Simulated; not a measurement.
TiTe2 (CdI2 type), relaxed with r²SCAN+D4 (plane waves, PAW): a = b = 3.7929 Å, c = 6.6468 Å, α = β = 90.00°, γ = 120.00°.

```
Quantity        Value
--------------  -----
ΔH_f (eV/atom)  -0.83
```

The same phase is relaxed and computed with PBE in the same code. What are the cell and these values now?

a = b = 3.7714 Å, c = 6.8662 Å, α = β = 90.00°, γ = 120.00°.

- ΔH_f (eV/atom) = -0.70

Weakly bound layers, chains or molecules computed without a dispersion correction, so cells and soft constants are ill determined: TiTe2, CdI2 type with PBE. All cells were relaxed under the symmetry of their starts (and spin orders); stability against distortions was not tested throughout. Rows with no word on spin ran without spin polarisation. Spin–orbit coupling is left out wherever it is not named.

Potentials: the later of the program's two PAW sets.

The program is a plane-wave DFT code.

Formation energies count from the lowest solids of the elements computed at the same level, not from gases.
